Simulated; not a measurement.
Layered BN (flat sheets) in space group Fmm2 (No. 42; B on 4a, N on 4a) at seven volumes, r²SCAN+D4 (plane waves, PAW), shape and atoms relaxed at each. One row is withheld.

```tsv
V (Å³/atom)	P (GPa)
8.187	4.72
8.457	?
8.727	1.11
8.997	0.00
9.267	-0.78
9.536	-1.29
9.806	-1.64
```

**Question.** Fit the shown pressures and predict the withheld one.

**Answer.** Third-order Birch–Murnaghan: P = (3/2)B₀(x^(7/2) − x^(5/2))[1 + (3/4)(B′ − 4)(x − 1)] with x = (V₀/V)^(2/3). Least squares on the six rows gives V₀ = 8.998 Å³/atom, B₀ = 31.19 GPa, B′ = 10.69. At V = 8.457, x = 1.0422 and P = 2.65 GPa. The run itself gave 2.65 GPa.

The first step of the workflow began from a Materials Project structure, measured or hypothetical; the Crystallography Open Database copy checked does not list it. It is none of the well-known hexagonal, cubic and wurtzite phases (space groups No. 194, 216 and 186). Symmetry was held in the r²SCAN+D4 relaxation. At this level the phase is mechanically unstable.

Potentials: the earlier of the program's two PAW sets. The files were generated under PBE; for other functionals the program regenerates the frozen cores, and for LDA and PBEsol the local potential too.
